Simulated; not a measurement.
Input, command and steps of a relaxation.

```yaml
crystal:
  lattice:
    - [3.8311066388, 0.0, 0.0]
    - [-1.9155533194, 3.3178356739, 0.0]
    - [0.0, 0.0, 4.1365769356]
  atoms:
    - { symbol: In, position: [0.3333333333, 0.6666666667, 0.5] }
    - { symbol: In, position: [0.6666666667, 0.3333333333, 0.5] }
    - { symbol: Co, position: [0.0, 0.0, 0.0], spin: 1.61 }
basis:
  ecutwfc: 420
kpoints:
  mp_grid: { grid: [6, 6, 4] }
hamiltonian:
  xc: pbe
scf:
  occupations: { method: gaussian, width: 0.1 }
  lower_state_search: "off"
output:
  forces: true
  stress: true
  eigenvalues: true
  populations: true
magnetization:
  spin_polarized: true
relax:
  adjacent_minimum: "off"
  f_tol: 0.04
  max_steps: 70
  cell: { stress_tol: 0.4 }
```

```bash
dft run input.yaml --threads 1 --pin off --max-ram 2560MiB --backend cpu --events-out ev --progress --plain --runs-dir out
```

Theory: DFT PBE, scalar-relativistic, plane waves, PAW.

Of 17 frames 10 are shown, positions in Å and forces in eV/Å; the SCF threshold varies from step to step. Steps run on the plane waves of an earlier cell, with a Pulay correction in the pressure. The basis is chosen afresh for the last frame, the zero of the energies, and at times for earlier ones too; energy and pressure step there, also at an unchanged geometry. Here that happened at steps 12 (-84 meV/atom, 7.0 GPa), 17 (-2 meV/atom, 0.1 GPa); the frames before carry an error of that size.

```xyz
3
Lattice="3.8311 0.0000 0.0000 -1.9156 3.3178 0.0000 0.0000 0.0000 4.1366" Properties=species:S:1:pos:R:3:forces:R:3 pbc="T T T" step=1 free_energy_over_end_meV_per_atom=2101.03 pressure_GPa=56.56
In    0.0000    2.2119    2.0683    0.0000    0.0000    0.0000
In    1.9156    1.1059    2.0683    0.0000    0.0000    0.0000
Co    0.0000    0.0000    0.0000    0.0000    0.0000    0.0000
3
Lattice="4.2050 0.0000 0.0000 -2.1025 3.6417 0.0000 0.0000 0.0000 3.9792" Properties=species:S:1:pos:R:3:forces:R:3 pbc="T T T" step=3 free_energy_over_end_meV_per_atom=825.19 pressure_GPa=16.36
In    0.0000    2.4278    1.9896    0.0000    0.0000    0.0000
In    2.1025    1.2139    1.9896    0.0000    0.0000    0.0000
Co    0.0000    0.0000    0.0000    0.0000    0.0000    0.0000
3
Lattice="4.4690 0.0000 0.0000 -2.2345 3.8703 0.0000 0.0000 0.0000 3.5791" Properties=species:S:1:pos:R:3:forces:R:3 pbc="T T T" step=5 free_energy_over_end_meV_per_atom=380.71 pressure_GPa=0.78
In    0.0000    2.5802    1.7895    0.0000    0.0000    0.0000
In    2.2345    1.2901    1.7895    0.0000    0.0000    0.0000
Co    0.0000    0.0000    0.0000    0.0000    0.0000    0.0000
3
Lattice="4.5203 0.0000 0.0000 -2.2601 3.9147 0.0000 0.0000 0.0000 3.3774" Properties=species:S:1:pos:R:3:forces:R:3 pbc="T T T" step=6 free_energy_over_end_meV_per_atom=294.69 pressure_GPa=-1.29
In    0.0000    2.6098    1.6887    0.0000    0.0000    0.0000
In    2.2601    1.3049    1.6887    0.0000    0.0000    0.0000
Co    0.0000    0.0000    0.0000    0.0000    0.0000    0.0000
3
Lattice="4.5738 0.0000 0.0000 -2.2869 3.9610 0.0000 0.0000 0.0000 2.9741" Properties=species:S:1:pos:R:3:forces:R:3 pbc="T T T" step=8 free_energy_over_end_meV_per_atom=179.09 pressure_GPa=1.13
In    0.0000    2.6407    1.4870    0.0000    0.0000    0.0000
In    2.2869    1.3203    1.4870    0.0000    0.0000    0.0000
Co    0.0000    0.0000    0.0000    0.0000    0.0000    0.0000
3
Lattice="4.6071 0.0000 0.0000 -2.3036 3.9899 0.0000 0.0000 0.0000 2.9293" Properties=species:S:1:pos:R:3:forces:R:3 pbc="T T T" step=10 free_energy_over_end_meV_per_atom=176.21 pressure_GPa=0.35
In    0.0000    2.6599    1.4647    0.0000    0.0000    0.0000
In    2.3036    1.3300    1.4647    0.0000    0.0000    0.0000
Co    0.0000    0.0000    0.0000    0.0000    0.0000    0.0000
3
Lattice="4.6129 0.0000 0.0000 -2.3065 3.9949 0.0000 0.0000 0.0000 2.9297" Properties=species:S:1:pos:R:3:forces:R:3 pbc="T T T" step=12 free_energy_over_end_meV_per_atom=91.82 pressure_GPa=6.90
In    0.0000    2.6633    1.4648    0.0000    0.0000    0.0000
In    2.3065    1.3316    1.4648    0.0000    0.0000    0.0000
Co    0.0000    0.0000    0.0000    0.0000    0.0000    0.0000
3
Lattice="4.7596 0.0000 0.0000 -2.3798 4.1219 0.0000 0.0000 0.0000 2.8352" Properties=species:S:1:pos:R:3:forces:R:3 pbc="T T T" step=13 free_energy_over_end_meV_per_atom=32.87 pressure_GPa=6.01
In    0.0000    2.7479    1.4176    0.0000    0.0000    0.0000
In    2.3798    1.3740    1.4176    0.0000    0.0000    0.0000
Co    0.0000    0.0000    0.0000    0.0000    0.0000    0.0000
3
Lattice="4.9324 0.0000 0.0000 -2.4662 4.2716 0.0000 0.0000 0.0000 2.8715" Properties=species:S:1:pos:R:3:forces:R:3 pbc="T T T" step=15 free_energy_over_end_meV_per_atom=2.63 pressure_GPa=-0.41
In    0.0000    2.8477    1.4358    0.0000    0.0000    0.0000
In    2.4662    1.4239    1.4358    0.0000    0.0000    0.0000
Co    0.0000    0.0000    0.0000    0.0000    0.0000    0.0000
3
Lattice="4.9316 0.0000 0.0000 -2.4658 4.2709 0.0000 0.0000 0.0000 2.8553" Properties=species:S:1:pos:R:3:forces:R:3 pbc="T T T" step=17 free_energy_over_end_meV_per_atom=0.00 pressure_GPa=0.10
In    0.0000    2.8473    1.4276    0.0000    0.0000    0.0000
In    2.4658    1.4236    1.4276    0.0000    0.0000    0.0000
Co    0.0000    0.0000    0.0000    0.0000    0.0000    0.0000
```

The start puts this composition into another compound's structure type, which needn't suit it. At the end the space group is P6/mmm (tolerance 0.05 Å).

The run took 110 s on 1 thread of Arm Neoverse V1, on a shared host, peak memory 0.37 GiB.

The k mesh is coarse.